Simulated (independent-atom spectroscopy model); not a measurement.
# X-ray reflectivity of Sn / Si

Model calculation of the specular X-ray reflectivity by Parratt recursion with Névot-Croce roughness and Henke factors; no beam divergence or background; θ is the grazing angle of incidence, not 2θ. Photon energy 6930.3 eV; layers from the top.

```
layer  density (g/cm³)  thickness (nm)  roughness of its top (nm)
   Sn             6.93            1.74                       0.31
   Si             2.33       substrate                       0.58
```

(θ (°), log₁₀ R): (0.100, -0.03), (0.150, -0.05), (0.200, -0.08), (0.250, -0.16), (0.300, -0.83), (0.350, -1.14), (0.400, -1.35), (0.450, -1.51), (0.500, -1.65), (0.550, -1.77), (0.600, -1.88), (0.650, -1.97), (0.700, -2.07), (0.750, -2.15), (0.800, -2.24), (0.850, -2.32), (0.900, -2.39), (0.950, -2.47), (1.000, -2.55), (1.050, -2.62), (1.100, -2.69), (1.150, -2.77), (1.200, -2.84), (1.250, -2.91), (1.300, -2.98), (1.350, -3.05), (1.400, -3.13), (1.450, -3.20), (1.500, -3.27), (1.550, -3.35), (1.600, -3.42), (1.650, -3.50), (1.700, -3.57), (1.750, -3.65), (1.800, -3.73), (1.850, -3.80), (1.900, -3.88), (1.950, -3.96), (2.000, -4.04), (2.050, -4.12), (2.100, -4.19), (2.150, -4.27), (2.200, -4.35), (2.250, -4.43), (2.300, -4.50), (2.350, -4.58), (2.400, -4.65), (2.450, -4.72), (2.500, -4.79), (2.550, -4.86)

The reflectivity stays below one half from 0.3° on. Away from its ends the grid shows no minima deeper than 0.02 in log₁₀ R, and log₁₀ R is -4.9 at 2.55°.
